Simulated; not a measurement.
In DFT-PBE with PAW potentials, YGe in the orthorhombic phase (Cmcm; Y on 4c, Ge on 4c) relaxes to a = 4.297 Å, b = 10.759 Å, c = 3.964 Å. Against the elements it lies at -0.91 eV/atom, with no fitted shifts.

Electronic character: metallic (no gap).

The first step of the workflow began from a Materials Project structure, measured or hypothetical; the Crystallography Open Database copy checked does not list it. Whether it is the stable phase at ambient conditions was not checked. Symmetry was held in the PBE relaxation; its stability against distortions is not shown here. No spin polarisation was allowed. The references are the lowest solids computed at this level, not always the standard phases. Spin–orbit coupling is left out wherever it is not named.

Potentials: the earlier of the program's two PAW sets.
